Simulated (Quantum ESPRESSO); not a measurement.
Electric field gradients in MgZnS$_{2}$ (changed cell)

```xyz
4
Lattice="3.8607 0.0000 0.0000 0.0000 3.8607 0.0000 0.0000 0.0000 5.6447" Properties=species:S:1:pos:R:3 pbc="T T T"
Mg     1.9304     1.9304     2.8224
Zn     0.0000     0.0000     0.0000
S      0.0000     1.9304     1.3398
S      1.9304     0.0000     4.3049
```
The cell was made here from a computed Materials Project entry: strained by +2 % along the unique axis and by -1 % across it, atoms relaxed (PBE without dispersion, pw.x of a modified build of Quantum ESPRESSO, symmetry kept). The parent is MgZnS2 in P-4m2; whether this form has been observed was not checked. Stability against distortions was not tested.

Principal values are ordered |Vxx| ≤ |Vyy| ≤ |Vzz|, η = (Vxx − Vyy)/Vzz, and C_Q = eQVzz/h is given by its size. Cores are frozen. Against all-electron runs on small test molecules, this scheme's |Vzz| missed by +4 % on Zn, −3 % on S. Mg had no test against all-electron runs.

Quadrupole moments taken as inputs (sizes, barn, from the tables of PySCF and pymatgen): ²⁵Mg 0.199, ⁶⁷Zn 0.15, ³³S 0.0678.

**Question.** What do the calculations give at each independent site (field gradients by a PBE PAW density (pw.x of Quantum ESPRESSO, JTH datasets) with the all-electron reconstruction of Petrilli and co-workers, 20 Ha, k-mesh 6×6×4 through Γ)?

**Answer.** 
```csv
site,site symmetry,Vzz (a.u.),η_Q,∣C_Q∣ (MHz)
Mg (atom 1),-4m2,-0.059,0.00,2.76 (²⁵Mg)
Zn (atom 2),-4m2,0.030,0.00,1.05 (⁶⁷Zn)
"S (atoms 3, 4)",2mm,-0.484,0.76,7.71 (³³S)
```
